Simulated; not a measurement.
Data sheet: W$_{3}$N (DFT)

W3N:
```yaml
crystal:
  lattice:
    - [0.00000, 3.05123, 3.05123]
    - [3.05123, 0.00000, 3.05123]
    - [3.05123, 3.05123, 0.00000]
  atoms:
    - { symbol: N, position: [0.00000, 0.00000, 0.00000] }
    - { symbol: W, position: [0.50000, 0.50000, 0.50000] }
    - { symbol: W, position: [0.25000, 0.25000, 0.25000] }
    - { symbol: W, position: [0.75000, 0.75000, 0.75000] }
```

Space group Fm-3m (No. 225); conventional cell a = b = c = 6.102 Å, α = β = γ = 90.00°.

Method: r²SCAN (plane waves, PAW). The cell and atoms are relaxed at this level. Other levels are named where they apply.

Cell and energy:

- Volume per atom = 14.20 Å³
- Density = 16.53 g/cm³
- Formation energy from the elements (no fitted shifts) = 1.53 eV/atom

Electronic structure:

- Electronic character: metallic (no gap)
- Density of states at the Fermi level: 0.99 states/eV per atom (mean over ±0.08 eV)
- Gap with spin–orbit coupling: none (metallic)

Mechanics:

* **Bulk modulus (Birch–Murnaghan fit)**: 253 GPa
* **Pressure derivative B′**: 3.8
* **Elastic constants (relaxed ions, GPa)**: C11 = 183, C12 = 289, C44 = -131
* **Mechanical stability**: unstable (C has a negative eigenvalue)

Charges:

Bader charges: N -0.95, W -0.15 to +0.55 e

The cell is a constructed one: a structure type filled with these elements; neither database checked (COD, Materials Project) lists it. Its standing as an ambient phase is unchecked. The r²SCAN relaxation kept the symmetry of its start. The run is not spin-polarised. With an odd number of electrons in the cell and no spin polarisation, the count alone makes it a metal. As this level gives no gap, shear constants depend on the k-mesh and smearing (Fermi–Dirac, 0.1 eV here). The references are the lowest solids computed at this level, not always the standard phases (solids in place of the gases). Scalar-relativistic: spin–orbit coupling is off unless named, which matters more the heavier the elements.

Potentials: the earlier of the program's two PAW sets. The files were generated under PBE; for other functionals the program regenerates the frozen cores, and for LDA and PBEsol the local potential too.
